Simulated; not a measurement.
MgGa₂O₄ (ordered normal spinel, all Ga on octahedral sites, space group No. 227; the real material is largely inverse) under volume change, plane-wave PAW PBE, atoms relaxed at each volume in a fixed cubic cell.

```json
[
 {"V (Å³/atom)": "9.803", "E − E(relaxed) (meV/atom)": "52.4", "P (GPa)": "18.83", "gap on the k-mesh (eV)": "3.89"},
 {"V (Å³/atom)": "10.126", "E − E(relaxed) (meV/atom)": "22.0", "P (GPa)": "11.52", "gap on the k-mesh (eV)": "3.62"},
 {"V (Å³/atom)": "10.449", "E − E(relaxed) (meV/atom)": "5.2", "P (GPa)": "5.30", "gap on the k-mesh (eV)": "3.37"},
 {"V (Å³/atom)": "10.772", "E − E(relaxed) (meV/atom)": "0.0", "P (GPa)": "0.01", "gap on the k-mesh (eV)": "3.13"},
 {"V (Å³/atom)": "11.095", "E − E(relaxed) (meV/atom)": "4.6", "P (GPa)": "-4.49", "gap on the k-mesh (eV)": "2.91"},
 {"V (Å³/atom)": "11.418", "E − E(relaxed) (meV/atom)": "17.6", "P (GPa)": "-8.32", "gap on the k-mesh (eV)": "2.69"},
 {"V (Å³/atom)": "11.742", "E − E(relaxed) (meV/atom)": "37.8", "P (GPa)": "-11.57", "gap on the k-mesh (eV)": "2.49"}
]
```

What does a third-order Birch–Murnaghan fit give for V₀, B₀ and B′?

V₀ = 10.77 Å³/atom, B₀ = 162 GPa, B′ = 4.4.

How does the gap respond to pressure near equilibrium?

dE_g/d ln V ≈ -7.7 eV, so dE_g/dP = −(dE_g/d ln V)/B₀ ≈ 48 meV/GPa (for the gap sampled on this mesh).

Space group Fd-3m (spinel). The PBE relaxation kept the symmetry of its start. Spin–orbit coupling is left out wherever it is not named.

Potentials: the later of the program's two PAW sets.
